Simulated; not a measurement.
**LiCd3: what symmetry allows forces and stress to be**

```xyz
4
Lattice="0.0000 3.5489 3.2604 3.1712 0.0549 3.2055 3.1712 3.4941 0.0549" Properties=species:S:1:pos:R:3 pbc="T T T"
Li    0.0000    0.0888   -0.1362
Cd    1.6999    1.7234    1.6224
Cd    4.6426    5.2724    4.8828
Cd    3.1712    3.5621    3.4121
```

All numbers below come from DFT PBEsol, scalar-relativistic, plane waves, PAW.

Settings: cutoff 420 eV, Γ-centred mesh 10×10×10 on the computed 4-atom cell, Gaussian smearing of 0.10 eV; no spin polarisation.

This distorted cell has space group Cm, with 2 operations.

**Question.** Without a calculation: in which directions can each atom feel a force?

**Answer.** A force must be left unchanged by every operation that keeps its atom in place, so it lies in the space that those operations leave fixed. Atoms that the group maps onto each other feel forces of one size.
| atom | site symmetry | operations at the site | equivalent to atom | allowed force (Cartesian) |
| --- | --- | --- | --- | --- |
| Li1 | m | 2 | 1 | in the plane normal to (1.00, 0.00, 0.00) |
| Cd2 | 1 | 1 | 2 | any direction |
| Cd3 | 1 | 1 | 2 | any direction |
| Cd4 | m | 2 | 4 | in the plane normal to (1.00, 0.00, 0.00) |

That leaves 7 independent force components of 12, tied by 2 conditions that the forces sum to zero, so 5 remain. A relaxation in this cell that keeps the symmetry moves the atoms in these directions alone.

**Question.** And the stress tensor?

**Answer.** It must be invariant under the point group, which leaves 4 independent components: xz, xy vanish.

**Question.** Do the computed values obey this?

**Answer.** Yes. Forces (eV/Å):
```
Li1  0.000 -0.458  0.528
Cd2 -0.732  0.539  0.226
Cd3  0.732  0.539  0.226
Cd4  0.000 -0.621 -0.979
```

Stress (GPa, compression positive, xx yy zz yz xz xy): 6.45 5.67 5.41 -0.18 0.00 0.00. The program imposes the same operations on density, forces and stress, so this confirms the analysis and is no independent test of the calculation.

Timing: the PBEsol single point behind this (4 atoms in its input) needed 21 s (wall time) on one thread (processor not recorded). Command: `dft run input.yaml --threads 1 --pin off --max-ram 1331MiB --backend cpu --events-out ev --progress --plain --runs-dir out`. The program was a development build.
